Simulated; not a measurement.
Unnamed-code input:

Unnamed-code input:
```yaml
crystal:
  lattice:
    - [0.0, 1.9457153077, 1.9457153077]
    - [1.9457153077, 0.0, 1.9457153077]
    - [1.9457153077, 1.9457153077, 0.0]
  atoms:
    - { symbol: Pd, position: [0.0, 0.0, 0.0] }
kpoints:
  mp_grid: { grid: [18, 18, 18] }
basis: { xc_grid: 2 }
hamiltonian:
  xc: pbe
  dispersion: d3bj
  pseudopotentials: { kind: paw }
scf:
  occupations: { method: gaussian, width: 0.1 }
relax:
  f_tol: 0.01
  max_steps: 60
  cell: { stress_tol: 0.015 }
output: { eigenvalues: true }
```

Output (shortened):

```
Relaxation: its limit of steps is 60 (relax.max_steps)
Pseudopotentials: kind: paw
Pseudopotential: Pd, paw, valence charge 18
Functional definition: PBE
Crystal: 1 atoms, lattice volume = 14.732 Å³
Basis set: ecut = 420 eV, 283 PW (Γ), exchange–correlation on 40×40×40 points (8 copies of the dense FFT grid, shifted against one another)
Bands: 13, of which v1, the nominal top of the filled ones, is band 9 counted from 1 (8 counted from 0)
Symmetry: 48 space group operations
Space group: Fm-3m (ITA 225), of the structure as read, at distance tolerance 2.5e-5 Å
k-points: 195 of 5832
Initial wavefunctions: pseudopotential atomic-orbital guess
Eigensolver: davidson
Functional: x = pbe(κ = 0.804, μ = 0.2195149727645171), c = pbe(β = 0.06672455060314922)
SCF iter   1: F=—  HF=-6973.514328 eV  |F-HF|=—  |Δ(HF+E_count)|=         —  Δρ=4.41e-3  dr2=1.58e-3  ethr=1.77e-3  ⟨swp⟩=5.0  Hψ=14695  notcnv=0
all-band conjugate gradients solve this SCF's bands
preconditioner: auto → none
SCF iter   2: F=—  HF=-6973.514047 eV  |F-HF|=—  |Δ(HF+E_count)|=   2.81e-4  Δρ=2.00e-3  dr2=1.95e-4  ethr=8.77e-6  ⟨swp⟩=1.1  Hψ=4121  notcnv=0
SCF iter   3: F=—  HF=-6973.514130 eV  |F-HF|=—  |Δ(HF+E_count)|=   8.28e-5  Δρ=5.30e-4  dr2=2.29e-5  ethr=1.08e-6  ⟨swp⟩=1.0  Hψ=2535  notcnv=0
SCF iter   4: F=—  HF=-6973.514133 eV  |F-HF|=—  |Δ(HF+E_count)|=   3.21e-6  Δρ=6.56e-5  dr2=2.57e-7  ethr=1.27e-7  ⟨swp⟩=2.3  Hψ=3399  notcnv=0
iter 5 did not close the SCF: its close was put off for the readings that it lacked (scf_convergence_deferred on its scf_iter line)
SCF iter   5: F=-6973.514134 eV  HF=-6973.514134 eV  |F-HF|=2.15e-9  |Δ(HF+E_count)|=   1.37e-7  Δρ=9.06e-6  dr2=5.36e-9  ethr=1.43e-9  ⟨swp⟩=2.6  Hψ=4423  notcnv=0
SCF iter   6: F=-6973.514134 eV  HF=-6973.514134 eV  |F-HF|=1.09e-11  |Δ(HF+E_count)|=   1.28e-9  Δρ=1.39e-6  dr2=1.09e-10  ethr=2.98e-11  ⟨swp⟩=2.0  Hψ=7176  notcnv=0
SCF 1 converged in 6 iterations: F = -6973.514134 eV  dr2 = 1.09e-10
relax step   1: F+E_penalty+E_count = -6973.51413353 eV  Δ(F+E_penalty+E_count) = +0.000e0 eV  max|allowed force component| = 0.000e0 eV/Å  Δτ_max = 0.0000 Å  P = -0.293 GPa  Ω = 14.732 Å³  (6 SCF iters, dr2 threshold 1.00e-7 eV, accepted)
density extrapolation: transplant  |δρ|_rms = 7.192e-2 e/Å³  SAD shift = 4.734e-3 e/Å³
Crystal: 1 atoms, lattice volume = 14.694 Å³
Initial density: handed on by an earlier stage of this run
Initial wavefunctions: those handed on with the density
iter 1 solved again at ethr=3.43e-8 eV; its pass at ethr=3.10e-3 eV (dr2=6.17e-6 eV) is discarded
SCF iter   1: F=—  HF=-6973.514161 eV  |F-HF|=—  |Δ(HF+E_count)|=         —  Δρ=2.45e-4  dr2=7.54e-6  ethr=3.43e-8  ⟨swp⟩=2.1  Hψ=16265  notcnv=0
preconditioner: auto → none
SCF iter   2: F=—  HF=-6973.514160 eV  |F-HF|=—  |Δ(HF+E_count)|=   1.12e-6  Δρ=1.48e-4  dr2=1.36e-6  ethr=3.43e-8  ⟨swp⟩=2.0  Hψ=3480  notcnv=0
SCF iter   3: F=—  HF=-6973.514160 eV  |F-HF|=—  |Δ(HF+E_count)|=   2.66e-7  Δρ=5.71e-5  dr2=2.52e-7  ethr=7.57e-9  ⟨swp⟩=2.2  Hψ=3691  notcnv=0
SCF iter   4: F=-6973.514160 eV  HF=-6973.514160 eV  |F-HF|=2.16e-9  |Δ(HF+E_count)|=   1.79e-9  Δρ=2.04e-5  dr2=3.12e-8  ethr=5.56e-10  ⟨swp⟩=3.1  Hψ=6910  notcnv=0
SCF 2 converged in 4 iterations: F = -6973.514160 eV  dr2 = 3.12e-8
relax step   2: F+E_penalty+E_count = -6973.51416005 eV  Δ(F+E_penalty+E_count) = -2.652e-5 eV  max|allowed force component| = 0.000e0 eV/Å  Δτ_max = 0.0000 Å  P = +0.208 GPa  Ω = 14.694 Å³  energy of the carried Pulay correction = +1.619e-5 eV  (4 SCF iters, dr2 threshold 1.00e-7 eV, accepted)
density extrapolation: transplant  |δρ|_rms = 7.206e-2 e/Å³  SAD shift = 1.967e-3 e/Å³
Crystal: 1 atoms, lattice volume = 14.710 Å³
iter 1 solved again at ethr=4.03e-9 eV; its pass at ethr=3.10e-3 eV (dr2=7.26e-7 eV) is discarded
SCF iter   1: F=—  HF=-6973.514164 eV  |F-HF|=—  |Δ(HF+E_count)|=         —  Δρ=8.43e-5  dr2=9.63e-7  ethr=4.03e-9  ⟨swp⟩=2.2  Hψ=16358  notcnv=0
preconditioner: auto → none
SCF iter   2: F=—  HF=-6973.514164 eV  |F-HF|=—  |Δ(HF+E_count)|=   1.85e-7  Δρ=5.08e-5  dr2=1.75e-7  ethr=4.03e-9  ⟨swp⟩=2.0  Hψ=3492  notcnv=0
SCF iter   3: F=-6973.514164 eV  HF=-6973.514164 eV  |F-HF|=2.64e-9  |Δ(HF+E_count)|=   4.11e-8  Δρ=1.92e-5  dr2=2.65e-8  ethr=5.56e-10  ⟨swp⟩=4.1  Hψ=7935  notcnv=0
SCF 3 converged in 3 iterations: F = -6973.514164 eV  dr2 = 2.65e-8
relax step   3: F+E_penalty+E_count = -6973.51416354 eV  Δ(F+E_penalty+E_count) = -3.491e-6 eV  max|allowed force component| = 0.000e0 eV/Å  Δτ_max = 0.0000 Å  P = -0.002 GPa  Ω = 14.710 Å³  energy of the carried Pulay correction = +9.464e-6 eV  (3 SCF iters, dr2 threshold 1.00e-7 eV, accepted)
Crystal: 1 atoms, lattice volume = 14.710 Å³
Initial wavefunctions: pseudopotential atomic-orbital guess (no wavefunctions were taken with the density)
iter 1 solved again at ethr=8.72e-9 eV; its pass at ethr=3.10e-3 eV (dr2=1.57e-6 eV) is discarded
SCF iter   1: F=—  HF=-6973.514152 eV  |F-HF|=—  |Δ(HF+E_count)|=         —  Δρ=1.79e-5  dr2=2.44e-8  ethr=8.72e-9  ⟨swp⟩=2.7  Hψ=20848  notcnv=0
preconditioner: auto → none
SCF iter   2: F=—  HF=-6973.514152 eV  |F-HF|=—  |Δ(HF+E_count)|=   5.55e-9  Δρ=1.04e-5  dr2=5.31e-9  ethr=1.36e-10  ⟨swp⟩=2.4  Hψ=3479  notcnv=0
SCF iter   3: F=—  HF=-6973.514152 eV  |F-HF|=—  |Δ(HF+E_count)|=   1.65e-9  Δρ=4.09e-6  dr2=2.37e-9  ethr=2.95e-11  ⟨swp⟩=2.8  Hψ=4274  notcnv=0
SCF iter   4: F=—  HF=-6973.514152 eV  |F-HF|=—  |Δ(HF+E_count)|=  3.58e-10  Δρ=3.25e-7  dr2=3.30e-12  ethr=1.32e-11  ⟨swp⟩=2.2  Hψ=3400  notcnv=0
SCF iter   5: F=-6973.514152 eV  HF=-6973.514152 eV  |F-HF|=0.00e0  |Δ(HF+E_count)|=  3.64e-12  Δρ=4.49e-8  dr2=1.09e-13  ethr=1.00e-12  ⟨swp⟩=4.5  Hψ=8741  notcnv=0
SCF 4 converged in 5 iterations: F = -6973.514152 eV  dr2 = 1.09e-13
relax step   4: F+E_penalty+E_count = -6973.51415177 eV  Δ(F+E_penalty+E_count) = +1.178e-5 eV  max|allowed force component| = 0.000e0 eV/Å  Δτ_max = 0.0000 Å  P = +0.001 GPa  Ω = 14.710 Å³  stress off target by 7.00e-4 GPa  SCF on the basis re-selected at this cell (its energy is not comparable with the rows above)  (5 SCF iters)
basis re-selected at this cell: Δ(F+E_penalty+E_count) = +1.178e-5 eV, ΔP = +0.002 GPa vs the last step
SCF converged after 5 iterations
Stability not checked (too_few_readings)
Free energy (F): -6973.514152 eV
Harris-Foulkes:  -6973.514152 eV  (|F-HF|=0.00e0)
Internal energy: -6973.502558 eV  (E = F + TS)
E sigma→0 (E₀):  -6973.508355 eV
Entropy (-TS):   -0.011594 eV (-11.594 meV/atom)
Fermi energy:    19.891077 eV
--- Per-component energies (eV) ---
  E_band       = -135.281510
  E_kinetic    = 514.097840
  E_local      = -1745.032530  (includes V_loc(G=0)·N_el)
  E_nonlocal   = 217.098210
  E_hartree    = 709.959782
  E_xc         = -168.930718
  E_vxc        = -211.979997  (∫ρ·V_xc dr)
  E_paw        = -3750.208717  (= ΣΔE_a)
  E_vpaw       = -329.384843  (= ΣTr[D̂ρ^β])
  E_aug_tail   = 0.000233  (compensation charges beyond the density's cutoff)
  E_ewald      = -2749.816483
  E_disp       = -0.670174  (pairwise vdW)
  E_smearing   = -0.011594  (= −TS)
  E_closure    = 0.000000  (closes the sum)
  Σ components = -6973.514152   (vs F -6973.514152, Δ=0.00e0)
  [band-id]    e_kinetic+e_local+e_nonlocal+2·e_hartree+e_vxc+e_vpaw+e_augmentation_tail = -135.281522   (vs E_band -135.281510, Δ=-1.19e-5)
--- Forces (eV/Å), atoms counted from 1 ---
  atom   1  Pd     0.00000000     0.00000000     0.00000000
  max |Σ_I F_I| component: 0.0 eV/Å
--- Stress (GPa, compression-positive) ---
        0.000700       0.000000       0.000000
        0.000000       0.000700       0.000000
        0.000000       0.000000       0.000700
  P = ⅓ Tr σ = 0.0007 GPa (0.007 kbar)
  The stress holds the Pulay correction. Without it, at fixed plane waves, as pw.x and ABINIT print it: P = -0.0676 GPa
  The stress includes an estimate of the error left by incomplete SCF convergence (largest component 0.0000 GPa).
--- Band table (eV; the first three rows and the last of 195) ---
  k-point 0: bands = ["-64.2475", "-29.7460", "-29.7460", "-29.7460", "12.7167", "17.0356", "17.0356", "17.0356", "18.6554", "18.6554", "36.9118", "41.6344", "41.6344"]
  k-point 1: bands = ["-64.2458", "-29.7588", "-29.7478", "-29.7478", "12.8299", "16.9951", "17.0751", "17.0751", "18.6362", "18.6362", "37.0329", "40.9124", "41.7662"]
  k-point 2: bands = ["-64.2411", "-29.7956", "-29.7531", "-29.7531", "13.1565", "16.8941", "17.1781", "17.1781", "18.5960", "18.5960", "37.3095", "39.4208", "42.1415"]
  k-point 194: bands = ["-64.1740", "-30.0419", "-30.0006", "-29.9047", "15.4934", "16.1336", "16.8817", "18.6105", "20.1877", "28.0642", "29.5511", "30.2740", "31.5484"]
  band table: 13 of 13 bands, residual norms ≤ 1.0e-3 eV
--- Relaxed structure (3 steps of the walk, 3 accepted, 1 SCFs on fresh bases) ---
  F+E_penalty+E_count = -6973.51415177 eV   max|allowed force component| = 0.000e0 eV/Å   (the final SCF, on the basis selected at the relaxed cell)
to start a new deck from the relaxed geometry:
  cell:  # Å, volume = 14.7098 Å³
    - [0.0, 1.9447303103781848, 1.9447303103781848]
    - [1.9447303103781848, 0.0, 1.9447303103781848]
    - [1.9447303103781848, 1.9447303103781848, 0.0]
  atoms:
    - { symbol: Pd, position: [0.0, 0.0, 0.0] }
```

Cost: around 9 core-seconds (rough) on shared cores.

The PBE+D3(BJ) relaxation kept the symmetry of its start. The run is not spin-polarised. The pairwise dispersion correction was not fitted to metals. Spin–orbit coupling is left out wherever it is not named.

Potentials: the later of the program's two PAW sets.

The unnamed code is a plane-wave DFT program.
